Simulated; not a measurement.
## CmSb (rocksalt structure)

Level of theory: DFT, PBE+U (U_eff = 4 eV on Cm 5f), scalar-relativistic, collinear spin; plane waves to 420 eV with PAW datasets, 8×8×8 k-mesh, Gaussian smearing of 0.05 eV; PAW files: the program's generated set soft_2.

```yaml
crystal:
  lattice:
    - [0.00000, 3.17122, 3.17122]
    - [3.17122, 0.00000, 3.17122]
    - [3.17122, 3.17122, 0.00000]
  atoms:
    - { symbol: Cm, position: [0.50000, 0.50000, 0.50000] }
    - { symbol: Sb, position: [0.00000, 0.00000, 0.00000] }
```

The cell was built from a prototype; rock salt is the usual structure of such lanthanide and actinide compounds.

The geometry is fixed. Moments are started on Cm in several ways. q is the propagation vector of an order in a doubled cell, in units of this cell's reciprocal vectors; doubled cells take an equivalent mesh or are counted from a ferromagnetic run in the same cell, unless said otherwise. Energies count from the first row, the state in which the cell was relaxed.

The starts:
- ferromagnetic
- no spin polarisation
- antiparallel, q = (0, 0, 1/2)
- antiparallel, q = (0, 1/2, 1/2)

(1) Which start ends lowest?

Answer:

(1) Lowest: antiparallel, q = (0, 0, 1/2), though «ferromagnetic» lies within 1.0 meV/atom, too near to part.

```tsv
start	largest typed moment (μB)	ΔE (meV/atom)	gap on the mesh (eV)	P (GPa)	final spin moments (μB)
ferromagnetic	7.62*	0.0	metal	0.0	Cm 6.92; Sb -0.12
no spin polarisation	0.00	3861.8	metal	-1.9	none
antiparallel, q = (0, 0, 1/2)	7.00*	-1.0	metal	0.1	Cm 6.96, -6.96
antiparallel, q = (0, 1/2, 1/2)	7.00*	1.5	metal	0.0	Cm 6.94, -6.94
```

A star marks runs that didn't start from the typed moments alone: they went on from the state of an earlier run.

The program noted a lower state or an instability beside: antiparallel, q = (0, 1/2, 1/2). The lower rows of the table may be what it saw.

The row without spin polarisation prices the pairing of the open shell's electrons, in one of several fillings that the shell can take under U, not a magnetic ordering energy.

Only orders that fit these small cells were tried, so the real crystal's order may be another.

Hund's first rule gives Cm³⁺ with 7 f electrons 7 unpaired spins, a spin moment of 7 μB; the run has 6.96 μB on Cm (atomic spheres) and 7.06 f electrons on orthogonalised orbitals. The moment is close to the ion's, so in this run the shell is localised and nearly fully polarised.

Spin–orbit coupling is left out. Site moments are of spin, integrated over atomic spheres.

The state of the open shells isn't shown to be the lowest.

Cost: 6 of the runs behind this (inputs of 2 to 4 atoms) took 5.2 to 27 s of wall time each (median 17 s), on 2 threads (processor not recorded). The program was a development build.
